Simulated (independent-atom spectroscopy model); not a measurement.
**LuZn₂: ion backscattering**

Material: LuZn₂, density 9.147 g/cm³ (from a DFT-relaxed cell). Simulated ion backscattering from a thin film (Rutherford cross sections with L'Ecuyer screening, mean atomic weights, no energy loss or resonances); ideal resolution, and atoms about as light as the ion give no peak.

Input settings:

```yaml
task: "rbs"
elements: ["Lu", "Zn"]
counts: [1, 2]
density: 9.147   # g/cm^3
ion: "He"
ion_energy: 1.5   # MeV
scattering_angle: 150   # deg
```

Conditions: 1.5 MeV ⁴He ions, scattering angle 150°.

| energy (keV) | assignment | relative intensity | kinematic factor | cross section (b/sr) |
| --- | --- | --- | --- | --- |
| 1193 | Zn | 36.0 | 0.7955 | 2.35 |
| 1377 | Lu | 100.0 | 0.9182 | 13.1 |
